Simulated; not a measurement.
An input:

Input:
```yaml
crystal:
  lattice:
    - [5.3559555721, 0.0, 0.0]
    - [0.0, 3.9202104886, 0.0]
    - [0.0, 0.0, 7.4003098966]
  atoms:
    - { symbol: Si, position: [0.283440672, 0.25, 0.8950884971] }
    - { symbol: Si, position: [0.716559328, 0.75, 0.1049115029] }
    - { symbol: Si, position: [0.216559328, 0.75, 0.3950884971] }
    - { symbol: Si, position: [0.783440672, 0.25, 0.6049115029] }
    - { symbol: Rh, position: [0.5267765008, 0.75, 0.799278524] }
    - { symbol: Rh, position: [0.4732234992, 0.25, 0.200721476] }
    - { symbol: Rh, position: [0.9732234992, 0.25, 0.299278524] }
    - { symbol: Rh, position: [0.0267765008, 0.75, 0.700721476] }
    - { symbol: Rh, position: [0.8383430627, 0.25, 0.9303215411] }
    - { symbol: Rh, position: [0.1616569373, 0.75, 0.0696784589] }
    - { symbol: Rh, position: [0.6616569373, 0.75, 0.4303215411] }
    - { symbol: Rh, position: [0.3383430627, 0.25, 0.5696784589] }
kpoints:
  mp_grid: { grid: [8, 11, 6] }
  band_path:
    path:
      - [[0.0, 0.0, 0.0], [0.5, 0.0, 0.0], [0.5, 0.5, 0.0], [0.0, 0.5, 0.0], [0.0, 0.0, 0.0], [0.0, 0.0, 0.5], [0.5, 0.0, 0.5], [0.5, 0.5, 0.5], [0.0, 0.5, 0.5], [0.0, 0.0, 0.5]]  # Γ-X-S-Y-Γ-Z-U-R-T-Z
      - [[0.5, 0.0, 0.0], [0.5, 0.0, 0.5]]  # X-U
      - [[0.0, 0.5, 0.0], [0.0, 0.5, 0.5]]  # Y-T
      - [[0.5, 0.5, 0.0], [0.5, 0.5, 0.5]]  # S-R
    npoints: 9
basis: { xc_grid: 2 }
hamiltonian:
  xc: pbesol
  pseudopotentials: { kind: paw }
scf:
  n_extra_bands: 24
  convergence: { dr2_threshold: 0.0000000001 }
  occupations: { method: gaussian, width: 0.05 }
checkpoint: { write: metal.run }
output:
  forces: true
  stress: true
  eigenvalues: true
  cutoff_correction: 700 eV
  dos:
    e_range: [-15.0, 12.0]
    de: 0.05
    nscf_kmesh: { grid: [12, 16, 9] }
    projected: { site_lists: { cell: [Rh, Si] } }
```

**Question.** How many symmetry operations and irreducible k-points will the run report?

**Answer.** 8 operations, 120 of 528 k-points.

**Question.** With a cutoff of 420 eV, how many plane waves at Γ?

**Answer.** 3029.

It took about 5 core-minutes (a rough figure) on shared server cores.

Space group Pnma. The workflow started from a Materials Project entry (that database holds measured and hypothetical structures alike); the Crystallography Open Database copy checked does not list it. Whether it is the stable phase at ambient conditions was not checked. Symmetry was held in the PBEsol relaxation; its stability against distortions is not shown here. The run is not spin-polarised.

Potentials: the later of the program's two PAW sets.

The program is a plane-wave DFT code.
